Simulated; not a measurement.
**Mn structure problem**

This cell was written in a non-standard basis with a shifted origin.

```yaml
crystal:
  lattice:
    - [5.53479, 2.76740, 2.76740]
    - [0.00000, 2.76740, 2.76740]
    - [0.00000, -5.53479, 0.00000]
  atoms:
    - { symbol: Mn, position: [0.03898, 0.88756, 0.97762] }
    - { symbol: Mn, position: [0.28898, 0.13756, 0.97762] }
    - { symbol: Mn, position: [0.78898, 0.63756, 0.47762] }
    - { symbol: Mn, position: [0.53898, 0.38756, 0.47762] }
```

Task: What is the symmetry of this crystal? Give space group, standard cell and sites.

Result: Cubic, point group m-3m, Pearson symbol cF8, diamond structure; the primitive cell holds 2 atoms. Sites, in one of the equivalent choices of origin:

Space group Fd-3m, origin choice 1 (No. 227); a = b = c = 5.5348 Å, α = β = γ = 90.00°

| atom | site | symmetry | x | y | z |
|---|---|---|---|---|---|
| Mn | 8a | -43m | 0.0000 | 0.0000 | 0.0000 |

Cell and atoms are relaxed ones (r2SCAN, magnetic, in a state not proven the lowest, no dispersion term). This is a model phase: the elements were set into a structure type, and it need not exist. Worked out with spglib and pymatgen to 0.01 Å.
